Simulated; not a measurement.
Na2Te, in the lowest among the structures calculated here: Fm-3m (No. 225), cF12, anti-fluorite type; a = b = c = 7.2779 Å, α = β = γ = 90.00°; Na 8c (0.250, 0.250, 0.250); Te 4a (0.000, 0.000, 0.000). Calculation: r2SCAN (plane waves to 500 eV, PAW, scalar-relativistic). Element references, the lowest calculated here: Na (P6₃/mmc, not the ambient form), Te (P3₁21).

Total energies (eV/atom, σ → 0; comparable only within this code, potentials and settings):

```json
[
 {"phase": "Na2Te (Fm-3m)", "E (eV/atom)": "-3325.145"},
 {"phase": "Na (P6₃/mmc)", "E (eV/atom)": "-1488.615"},
 {"phase": "Te (P3₁21)", "E (eV/atom)": "-6994.823"}
]
```

Task: What is the formation energy of this Fm-3m form of Na2Te from the elements?

Result: E_f = -3325.145 − [2 × (-1488.615) + 1 × (-6994.823)] / 3 = -1.13 eV/atom (-3.4 eV per formula unit).

Static energies, no anion corrections, no zero-point energy. Values are rounded to 0.01 eV/atom. Spin-orbit coupling is missing from these energies, which matters for elements this heavy. The compounds carry no spin polarisation.
